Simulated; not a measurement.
### Question
Each is relaxed and computed with PBE in a plane-wave PAW code. Which is the only one with a gap?
(A) SnGe, P4/nmm (Sn on 2c, Ge on 2a)
(B) FeGe2, R-3m (Fe on 3a, Ge on 6c)
(C) SnS2, R-3m (Sn on 3a, S on 6c)
(D) SiSn, rock salt

### Answer
C, SnS2, R-3m (Sn on 3a, S on 6c). SnS2: gap 1.47 eV (indirect); SiSn: metal; SnGe: metal; FeGe2: metal. Spin orders computed, not proven ground states: FeGe2, R-3m (Fe on 3a, Ge on 6c) antiferromagnetic. Constructed cells (a structure type filled with these elements, in neither database checked): SnS2, R-3m (Sn on 3a, S on 6c); SiSn, rock salt; SnGe, P4/nmm (Sn on 2c, Ge on 2a); FeGe2, R-3m (Fe on 3a, Ge on 6c). Not the usual ambient phase: SnS2, R-3m (Sn on 3a, S on 6c); FeGe2, R-3m (Fe on 3a, Ge on 6c). Weakly bound layers, chains or molecules computed without a dispersion correction, so cells and soft constants are ill determined: SnS2, R-3m (Sn on 3a, S on 6c). All cells were relaxed under the symmetry of their starts (and spin orders); stability against distortions was not tested throughout. Scalar-relativistic: spin–orbit coupling is off unless named, which matters more the heavier the elements.

Potentials: the later of the program's two PAW sets.
